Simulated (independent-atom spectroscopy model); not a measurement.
**Angle-resolved photoemission from 0.5 nm In₂O₃ on InP**

Calculated: angle-resolved photoelectron peak ratio of a uniform film on a substrate, with effective attenuation lengths from TPP-2M inelastic mean free paths (nominal band gaps) corrected for elastic scattering by the single-scattering albedo, Dirac-Hartree-Slater cross sections, magic-angle geometry in the dipole approximation. Angles are from the surface normal. Film In₂O₃ (6.76 g/cm³) on InP (4.81 g/cm³), photon energy 1253.6 eV, peaks O 1s (film) and P 2s (substrate).

Attenuation lengths: 1.16 nm for the film peak in the film, 1.59 nm for the substrate peak in the film and 2.01 nm in the substrate.

The ratio is R = R∞·[1 − exp(−d/(L_f cos θ))]/exp(−d/(L_s cos θ)), with L_f and L_s the first two lengths and R∞ = 3.420 the ratio of the bulk signals, which holds the third.

| emission angle (°) | film/substrate ratio |
| --- | --- |
| 0 | 1.64 |
| 10 | 1.67 |
| 20 | 1.76 |
| 30 | 1.93 |
| 40 | 2.22 |
| 45 | 2.44 |
| 50 | 2.73 |
| 55 | 3.13 |
